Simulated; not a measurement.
## B2As3 and its competing phases

These are results of an electronic-structure code, DFT PBE, scalar-relativistic, plane waves, PAW, not measurements. All cells share a 420 eV cutoff and Γ-centred k meshes spaced about 0.3 Å⁻¹ or finer (0.25 for metals, 2π included). No spin polarisation.

Energies over the elements count from the elements' standard structures at the same level, with no fitted energy shifts.

These are static total energies at zero pressure. The reference form of As is held partly by dispersion forces, which this level lacks.

The competitors are the elements and 2 reference phases of this chemical system (from databases or known types: B6As, BAs), relaxed at the same level; other known phases may be missing.

The candidate was reached from: a relaxed cell, shaken at random and relaxed again.

```cif
data_structure
_symmetry_space_group_name_H-M 'P 1'
_symmetry_Int_Tables_number 1
_cell_length_a 3.4604
_cell_length_b 3.4648
_cell_length_c 14.9677
_cell_angle_alpha 89.581
_cell_angle_beta 89.681
_cell_angle_gamma 60.056
_cell_volume 155.50
loop_
_atom_site_label
_atom_site_type_symbol
_atom_site_fract_x
_atom_site_fract_y
_atom_site_fract_z
_atom_site_occupancy
B1 B 0.17165 0.65934 0.81645 1
B2 B 0.84253 0.32647 0.62997 1
B3 B 0.82835 0.34066 0.18355 1
B4 B 0.15747 0.67353 0.37003 1
As1 As 0.31788 0.36531 0.94850 1
As2 As 0.83880 0.32681 0.77009 1
As3 As 0.51003 0.99382 0.58655 1
As4 As 0.68212 0.63469 0.05150 1
As5 As 0.16120 0.67319 0.22991 1
As6 As 0.48997 0.00619 0.41345 1
```

The lowest competing mixture at this composition:

```json
{"phase": "As", "space group": "-", "source": "element", "share of atoms": "0.5333", "ΔE_f (eV/atom)": "-0.0010"}
{"phase": "B6As", "space group": "R-3m (No. 166)", "source": "Materials Project", "share of atoms": "0.4667", "ΔE_f (eV/atom)": "-0.174"}
```

The lowest database cell of As (-0.0010) lies slightly below the reference, hence the non-zero entry.

Problem. What are the hull's energy here, the candidate's formation energy and its margin?

Solution. The hull lies at -0.082 eV/atom, the weighted sum of the last column. The candidate has 0.213 eV/atom, which is 0.29 eV/atom above it. The candidate matches no cell in the subsets of the Crystallography Open Database and the Materials Project at hand. The margin is far too high for a likely synthesis. It holds As–As nets (shortest 2.45 Å).
